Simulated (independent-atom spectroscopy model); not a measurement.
## Ce₂CN₃Cl: ion backscattering

Material: Ce₂CN₃Cl, density 4.905 g/cm³ (from a cell in the Crystallography Open Database). Calculated for a thin film: kinematic factor at the mean atomic weight, Rutherford cross section in the laboratory frame with L'Ecuyer screening, area = atoms × cross section. Energy loss, isotope splitting and nuclear resonances are left out, resolution is ideal, and atoms about as light as the ion give no peak.

Input settings:

```yaml
task: "rbs"
elements: ["Ce", "C", "N", "Cl"]
counts: [2, 1, 3, 1]
density: 4.905   # g/cm^3
ion: "He"
ion_energy: 2.3   # MeV
scattering_angle: 170   # deg
```

Conditions: 2.3 MeV ⁴He ions, scattering angle 170°.

| energy (keV) | assignment | relative intensity | kinematic factor | cross section (b/sr) |
| --- | --- | --- | --- | --- |
| 581 | C | 0.43 | 0.2526 | 0.0284 |
| 716 | N | 1.9 | 0.3113 | 0.0412 |
| 1466 | Cl | 4.2 | 0.6375 | 0.280 |
| 2053 | Ce | 100.0 | 0.8928 | 3.31 |
